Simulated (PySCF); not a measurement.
What different calculations give for C6H5Cl (SMILES Clc1ccccc1)

```tsv
quantity	value	level	conditions
dipole moment	1.70 D	CAM-B3LYP/def2-TZVP, PySCF	[1]
dipole moment	1.58 D	PBE/def2-TZVP, PySCF	[2]
dipole moment	1.55 D	PBE/def2-TZVP, PySCF	[1]
highest occupied level	-8.33 eV	CAM-B3LYP/def2-TZVP, PySCF	[1]
highest occupied level	-6.10 eV	PBE/def2-TZVP, PySCF	[2]
highest occupied level	-6.10 eV	PBE/def2-TZVP, PySCF	[1]
mean static polarisability	77.9 bohr³	CAM-B3LYP/def2-TZVP, PySCF	[1]
mean static polarisability	81.2 bohr³	PBE/def2-TZVP, PySCF	[2]
mean static polarisability	80.1 bohr³	PBE/def2-TZVP, PySCF	[1]
orbital gap	8.83 eV	CAM-B3LYP/def2-TZVP, PySCF	[1]
orbital gap	4.61 eV	PBE/def2-TZVP, PySCF	[1]
orbital gap	4.55 eV	PBE/def2-TZVP, PySCF	[2]
```

[1] gas phase, geometry PBE0-D3(BJ)/def2-SVP. [2] gas phase, geometry PBE-D3(BJ)/def2-SVP.

Levels differ between rows, so values are not all on one footing.
